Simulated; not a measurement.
An input:

Input:
```yaml
crystal:
  lattice:
    - [4.2698978617, 0.0, 0.0]
    - [0.0, 4.2698978617, 0.0]
    - [0.0, 0.0, 4.2698978617]
  atoms:
    - { symbol: Al, position: [0.0, 0.0, 0.0] }
    - { symbol: Ti, position: [0.0, 0.5, 0.5] }
    - { symbol: Ti, position: [0.5, 0.0, 0.5] }
    - { symbol: Ti, position: [0.5, 0.5, 0.0] }
    - { symbol: B, position: [0.5, 0.5, 0.5] }
kpoints:
  mp_grid: { grid: [10, 10, 10] }
basis: { xc_grid: 2 }
hamiltonian:
  xc: pbe
  pseudopotentials: { paw: { folder: ./paw }, kind: paw }
scf:
  occupations: { method: gaussian, width: 0.05 }
relax:
  f_tol: 0.01
  max_steps: 60
  cell: { stress_tol: 0.015 }
output: { eigenvalues: true }
```

How many symmetry operations and irreducible k-points will the run report?

48 operations, 56 of 1000 k-points.

With a cutoff of 420 eV, how many plane waves at Γ?

1503.

It took roughly 19 core-seconds on shared server cores.

Space group Pm-3m (anti-perovskite). The start of the workflow was typed in or built on a structure type; neither database checked (COD, Materials Project) lists it. Its standing as an ambient phase is unchecked. The cell was relaxed with PBE under the symmetry of its start; whether a distortion lowers the energy is not shown. No spin polarisation was allowed.

Potentials: the earlier of the program's two PAW sets.

The program is a plane-wave DFT code.
